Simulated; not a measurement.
PtW (rock salt, Fm-3m) under volume change, DFT-PBEsol with PAW potentials, scaled uniformly.

```csv
V (Å³/atom),E − E(relaxed) (meV/atom),P (GPa)
16.009,128.9,28.45
16.536,54.0,17.34
17.064,12.7,7.95
17.592,0.0,0.01
18.120,…,…
18.648,43.0,-12.36
19.175,…,…
```

Problem. What belongs in the gaps?

Solution. 
- 18.120, E − E(relaxed) (meV/atom): 11.3
- 18.120, P (GPa): -6.70
- 19.175, E − E(relaxed) (meV/atom): 91.8
- 19.175, P (GPa): -17.13

Problem. What does a third-order Birch–Murnaghan fit give for V₀, B₀ and B′?

Solution. V₀ = 17.59 Å³/atom, B₀ = 243 GPa, B′ = 4.6.

The start of the workflow was typed in or built on a structure type; neither database checked (COD, Materials Project) lists it. Whether it is the stable phase at ambient conditions was not checked. Symmetry was held in the PBEsol relaxation; of distortions, only those at the zone centre were tested. No spin polarisation was allowed. Its formation energy is positive at this level, so the cell may be metastable or incomplete. Scalar-relativistic: spin–orbit coupling is off unless named, which matters more the heavier the elements.

Potentials: the earlier of the program's two PAW sets. The files were generated under PBE; for other functionals the program regenerates the frozen cores, and for LDA and PBEsol the local potential too.
